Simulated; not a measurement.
N (P4_2/mnm) was relaxed and computed twice (plane waves, PAW), once with r²SCAN and once with r²SCAN+D4.

```csv
,run 1,run 2
cell,"a = b = 4.203 Å, c = 5.394 Å, α = β = γ = 90.00°","a = b = 4.059 Å, c = 5.240 Å, α = β = γ = 90.00°"
gap (eV),7.90,7.67
```

Question: Which run used which functional?

Answer: Run 1 is r²SCAN, run 2 is r²SCAN+D4.

Not the usual ambient phase: N, P4_2/mnm (N on 4f). Gas or liquid at ambient conditions: N, P4_2/mnm (N on 4f). Weakly bound layers, chains or molecules computed without a dispersion correction, so cells and soft constants are ill determined: N, P4_2/mnm (N on 4f) with r²SCAN. All cells were relaxed under the symmetry of their starts (and spin orders); stability against distortions was not tested throughout.

Potentials: the later of the program's two PAW sets.

The program is a plane-wave DFT code.
